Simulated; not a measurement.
Here is the system:

AlRh:
```
CELL_PARAMETERS angstrom
      3.00091     0.00000     0.00000
      0.00000     3.00091     0.00000
      0.00000     0.00000     3.00091
ATOMIC_POSITIONS crystal
  Al 0.00000 0.00000 0.00000
  Rh 0.50000 0.50000 0.50000
```

This is the PBE-relaxed structure.

Question: All from DFT-PBE with PAW potentials, unless another level is named. Give the formation energy from the elements (no fitted shifts).

Answer: -1.08 eV/atom.

Question: Next, the density of states at the Fermi level?

Answer: 0.23 states/eV per atom (mean over ±0.08 eV).

Space group Pm-3m (CsCl type). The workflow started from a Materials Project entry (that database holds measured and hypothetical structures alike); the Crystallography Open Database copy checked does not list it. With Al and Rh taken as one species the cell has the higher symmetry Im-3m, so it may be an ordered model of a mixed-site phase. Its standing as an ambient phase is unchecked. Symmetry was held in the PBE relaxation; whether a distortion lowers the energy is not shown. No spin polarisation was allowed. The references are the lowest solids computed at this level, not always the standard phases. Spin–orbit coupling is left out wherever it is not named.

Potentials: the later of the program's two PAW sets.
